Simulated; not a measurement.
Monolayer Bi2TeSe2 (P-3m1 in the vacuum cell, 5 atoms; Te with 6 neighbours (octahedral), Bi with 6 neighbours (octahedral), Se with 3 neighbours (trigonal pyramidal)) under equal strain ε along x and y, atoms relaxed, r²SCAN+D4 (plane waves, PAW). Strained cells keep size and symmetry, so buckling is not allowed; words on stability below refer to the unstrained layer.

| ε (%) | tension xx (N/m) | gap on the k-mesh (eV) |
|---|---|---|
| -4 | -3.94 | 1.71 |
| -2 | ? | ? |
| 0 | 0.00 | 1.47 |
| 2 | 1.57 | 1.31 |
| 4 | 2.92 | 1.17 |

Problem. Fit the shown tensions and predict the withheld one.

Solution. A parabola gives σ = -0.01 + 85.7ε + (-315)ε² N/m, whose slope estimates C11 + C12. At ε = -0.02 that is -1.85 N/m. The run itself gave -1.82 N/m.

Problem. Do the same for the gap, with a straight line.

Solution. E_g = 1.45 + (-6.77)ε eV gives 1.59 eV. The run gave 1.64 eV, so a line does not hold over the range.

The layer was cut from a bulk entry of the Materials Project (measured or hypothetical); whether that bulk phase is the ambient one, and whether the layer has been isolated, was not checked. The cell was relaxed with r²SCAN+D4 under the symmetry of its start; its stability against distortions is not shown here. Spin–orbit coupling is left out wherever it is not named.

Potentials: the later of the program's two PAW sets.
